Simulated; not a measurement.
Input deck for the program, then the block of the output on the nuclei.

The cell is a computed structure from the Materials Project (it need not be an observed phase), atoms as given.

```yaml
crystal:
  lattice:
    - [4.6495452258, 2.6844161877, 7.5408778133]
    - [-4.6495452258, 2.6844161877, 7.5408778133]
    - [0.0, -5.3688323754, 7.5408778133]
  atoms:
    - { symbol: Na, position: [0.8849448, 0.62138454, 0.23420827] }
    - { symbol: Na, position: [0.62138454, 0.23420827, 0.8849448] }
    - { symbol: Na, position: [0.23420827, 0.8849448, 0.62138454] }
    - { symbol: Na, position: [0.3849448, 0.73420827, 0.12138454] }
    - { symbol: Na, position: [0.73420827, 0.12138454, 0.3849448] }
    - { symbol: Na, position: [0.12138454, 0.3849448, 0.73420827] }
    - { symbol: Na, position: [0.49316666, 0.49316666, 0.49316666] }
    - { symbol: Na, position: [0.99316666, 0.99316666, 0.99316666] }
    - { symbol: "Y", position: [0.65153512, 0.65153512, 0.65153512] }
    - { symbol: "Y", position: [0.15153512, 0.15153512, 0.15153512] }
    - { symbol: Zn, position: [0.34382843, 0.34382843, 0.34382843] }
    - { symbol: Zn, position: [0.84382843, 0.84382843, 0.84382843] }
    - { symbol: P, position: [0.55586713, 0.95410649, 0.24559873] }
    - { symbol: P, position: [0.95410649, 0.24559873, 0.55586713] }
    - { symbol: P, position: [0.24559873, 0.55586713, 0.95410649] }
    - { symbol: P, position: [0.05586713, 0.74559873, 0.45410649] }
    - { symbol: P, position: [0.74559873, 0.45410649, 0.05586713] }
    - { symbol: P, position: [0.45410649, 0.05586713, 0.74559873] }
    - { symbol: O, position: [0.52406929, 0.11720283, 0.28014278] }
    - { symbol: O, position: [0.11720283, 0.28014278, 0.52406929] }
    - { symbol: O, position: [0.28014278, 0.52406929, 0.11720283] }
    - { symbol: O, position: [0.02406929, 0.78014278, 0.61720283] }
    - { symbol: O, position: [0.78014278, 0.61720283, 0.02406929] }
    - { symbol: O, position: [0.61720283, 0.02406929, 0.78014278] }
    - { symbol: O, position: [0.4770101, 0.89348181, 0.71691295] }
    - { symbol: O, position: [0.89348181, 0.71691295, 0.4770101] }
    - { symbol: O, position: [0.71691295, 0.4770101, 0.89348181] }
    - { symbol: O, position: [0.9770101, 0.21691295, 0.39348181] }
    - { symbol: O, position: [0.21691295, 0.39348181, 0.9770101] }
    - { symbol: O, position: [0.39348181, 0.9770101, 0.21691295] }
    - { symbol: O, position: [0.43262357, 0.22575283, 0.583533] }
    - { symbol: O, position: [0.22575283, 0.583533, 0.43262357] }
    - { symbol: O, position: [0.583533, 0.43262357, 0.22575283] }
    - { symbol: O, position: [0.93262357, 0.083533, 0.72575283] }
    - { symbol: O, position: [0.083533, 0.72575283, 0.93262357] }
    - { symbol: O, position: [0.72575283, 0.93262357, 0.083533] }
    - { symbol: O, position: [0.57792485, 0.78062103, 0.40608478] }
    - { symbol: O, position: [0.78062103, 0.40608478, 0.57792485] }
    - { symbol: O, position: [0.40608478, 0.57792485, 0.78062103] }
    - { symbol: O, position: [0.07792485, 0.90608478, 0.28062103] }
    - { symbol: O, position: [0.90608478, 0.28062103, 0.07792485] }
    - { symbol: O, position: [0.28062103, 0.07792485, 0.90608478] }
kpoints:
  mp_grid: { grid: [3, 3, 3] }
scf:
  occupations: { method: fermi_dirac, width: 0.02 }
hamiltonian:
  xc: pbe
  pseudopotentials: { kind: paw }
output:
  forces: true
  stress: true
  populations: true
  efg:
    quadrupole_moments_barn: { Na: 0.104, Zn: 0.122, O: -0.02558 }
    contact_densities: true
  write_density: true
  write_potential: true
  elf: true
  volumetric_format: npy
```

```sh
dft run input.yaml --threads 1 --pin off --max-ram 2560MiB --backend cpu --events-out ev --progress --plain --runs-dir out
```

Of the output, the block on the nuclei alone is shown; the set-up, the SCF iterations, energies, forces and stress are cut. One atom of each set with nearly equal values is shown.

```
--- PAW observables at the nuclei: V_zz in 10²¹ V/m², potentials from the cell's mean, atoms counted from 1 ---
  atom   1  Na V_zz =    -0.703739   η = 0.7165   by run symmetry: allowed   C_q = -1.7697 MHz
            electrostatic potential = -977.598397 V   contact ρ = 5903.942556 e/Å³
  atom   7  Na V_zz =    -0.867969   η = 0.0000   by run symmetry: allowed   C_q = -2.1827 MHz
            electrostatic potential = -977.505487 V   contact ρ = 5903.951607 e/Å³
  atom   9  Y  V_zz =    +5.145498   η = 0.0000   by run symmetry: allowed
            electrostatic potential = -5711.187797 V   contact ρ = 443892.340005 e/Å³
  atom  11  Zn V_zz =    +2.720764   η = 0.0000   by run symmetry: allowed   C_q = +8.0261 MHz
            electrostatic potential = -3940.635072 V   contact ρ = 166575.843784 e/Å³
  atom  13  P  V_zz =    +0.829298   η = 0.7371   by run symmetry: allowed
            electrostatic potential = -1488.835108 V   contact ρ = 16007.762578 e/Å³
  atom  19  O  V_zz =   +10.280285   η = 0.1875   by run symmetry: allowed   C_q = -6.3586 MHz
            electrostatic potential = -620.385282 V   contact ρ = 2156.239916 e/Å³
  atom  25  O  V_zz =    +8.304707   η = 0.0900   by run symmetry: allowed   C_q = -5.1366 MHz
            electrostatic potential = -620.367508 V   contact ρ = 2156.088979 e/Å³
  atom  31  O  V_zz =    +9.171118   η = 0.1486   by run symmetry: allowed   C_q = -5.6725 MHz
            electrostatic potential = -620.466906 V   contact ρ = 2156.436964 e/Å³
  atom  37  O  V_zz =    +8.726105   η = 0.1287   by run symmetry: allowed   C_q = -5.3973 MHz
            electrostatic potential = -620.238640 V   contact ρ = 2155.938165 e/Å³
```

The run took 1.8 min of wall time (1.7 min of CPU time) and 1.4 GiB at its peak, on 1 thread of Intel Xeon Platinum 8488C (Sapphire Rapids) (x86_64; 64 cores open to the job, memory cap 2.5 GiB, no GPU), a shared host with a load of 0.6 a core.

The largest force is 0.3 eV/Å, so the atoms aren't at the calculated equilibrium and relaxing them would move these values. Without spin–orbit coupling (the program notes it for Y) the gradients can shift by some per cent, and by up to a factor of two, as the program warns.
